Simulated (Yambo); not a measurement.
Material: SiC (space group P3m1, No. 156); a = b = 3.077 Å, c = 12.584 Å, α = β = 90.00°, γ = 120.00° (10 atoms in the cell). The geometry is that of Materials Project entry mp-568619, symmetrised and not relaxed again.

With LDA (pw.x of Quantum ESPRESSO, ONCV potentials, scalar-relativistic), the gap between the mesh's edge points (Γ → M) is 1.913 eV.

Task: By how much does one-shot G0W0 (Yambo; 6×6×1 Γ-centred k mesh, 191 bands and a 8 Ry block in the screening, 191 bands in G with the Bruneval-Gonze terminator, plasmon pole fitted at 27.2 eV) open this gap, and what gap results?

Result: The correction is 0.842 eV, giving 2.754 eV, 1.4 times the LDA value. The mesh misses a band edge: along a dense path the LDA gap is 1.72 eV against 1.91 eV on the mesh. Nearest settings tried, and what they do to the gap: 148 bands in W, 148 bands in G: -3 meV; 5 Ry block (149 vectors against 291): -171 meV. Not varied: mesh. So the settings aren't converged at that level. 

This is not the ordinary phase of the substance.
